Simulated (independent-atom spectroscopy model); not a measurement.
## Simulated characterisation of BaGePt

Density 8.759 g/cm³ (from a cell in the Crystallography Open Database); formula mass 405 g/mol; mass fractions Ba 33.9 %, Ge 17.9 %, Pt 48.2 %.

**Ion backscattering.** Calculated for a thin film: kinematic factor at the mean atomic weight, Rutherford cross section in the laboratory frame with L'Ecuyer screening, area = atoms × cross section. Energy loss, isotope splitting and nuclear resonances are left out, resolution is ideal, and atoms about as light as the ion give no peak.

Conditions: 1.5 MeV ⁴He ions, scattering angle 150°.

```
energy (keV)  assignment  relative intensity  kinematic factor  cross section (b/sr)
        1221          Ge                17.0            0.8139                  2.68
        1345          Ba                51.9            0.8969                  8.17
        1389          Pt               100.0            0.9263                  15.7
```

**Neutron scattering length density.** Computed from tabulated neutron scattering lengths and cross sections; absorption goes as the wavelength, and magnetic scattering is left out.

Wavelength 10 Å.

* Scattering length density: 2.98 × 10⁻⁶ Å⁻²
* Critical q: 0.0122 Å⁻¹
* Absorption coefficient: 0.985 cm⁻¹
* Incoherent coefficient: 0.00599 cm⁻¹
* N × coherent cross section (no crystal structure): 0.303 cm⁻¹
* 1/e length, absorption and incoherent: 10.1 mm
* X-ray scattering length density at Cu Kα (rₑNΣf₁, Henke): 58.6 × 10⁻⁶ Å⁻²
